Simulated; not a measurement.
Na2CO3 in space group P6_3/mmc (No. 194; Na on 2c, Na on 2a, C on 2d, O on 6h), plane-wave PAW PBE, all energies at zero smearing, with the estimated change up to a 700 eV cutoff added, with one set of potentials and settings (totals compare only within such a set). Cell of 12 atoms (4 Na, 2 C, 6 O): -9858.002 eV.

```csv
element,reference phase,E (eV/atom)
Na,"P6_3/mmc, 2 atoms in the cell",-1486.4171
C,"P6_3/mmc, 4 atoms in the cell",-250.9479
O,"C2/m, 4 atoms in the cell, spin-polarised",-565.0000
```

Formation energy per atom, worked out: (-9858.002 − 4×(-1486.4171) − 2×(-250.9479) − 6×(-565.0000))/12 = -1.703 eV/atom (-164 kJ per mol of atoms), at 0 K, without zero-point energy or fitted corrections.

The workflow started from a Materials Project entry (that database holds measured and hypothetical structures alike); the Crystallography Open Database copy checked does not list it. COD files the formula under space group No. 12, so this cell is another polymorph or a model. Its standing as an ambient phase is unchecked. The PBE relaxation kept the symmetry of its start; whether a distortion lowers the energy is not shown. The references are the lowest solids computed at this level, not always the standard phases (solids in place of the gases).

Potentials: the later of the program's two PAW sets.
